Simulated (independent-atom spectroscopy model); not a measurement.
k-ratios are calculated against notional pure-element standards by Monte Carlo with 8000 tracks; absorption is included, secondary fluorescence is not, and H to Be give no line.

Q: At 10 keV and take-off angle 40° a compound of density 20.881 g/cm³ gives the k-ratios Pt Mα 0.606, W Mα 0.316. It holds only these elements. What is its simplest formula?

A: The composition follows by iterating the matrix correction: Pt₂W, with mass fractions Pt 68.0 %, W 32.0 %. The matrix corrections, mass fraction over k-ratio, are Pt 1.12, W 1.01; the escaping fractions of the generated X-rays are Pt 0.77, W 0.83.

Run: 0.35 s of CPU time on 1 thread of Intel(R) Xeon(R) Processor @ 2.60GHz (shared host), peak memory 0.87 GiB. The time includes the standards where they had not yet been cached.
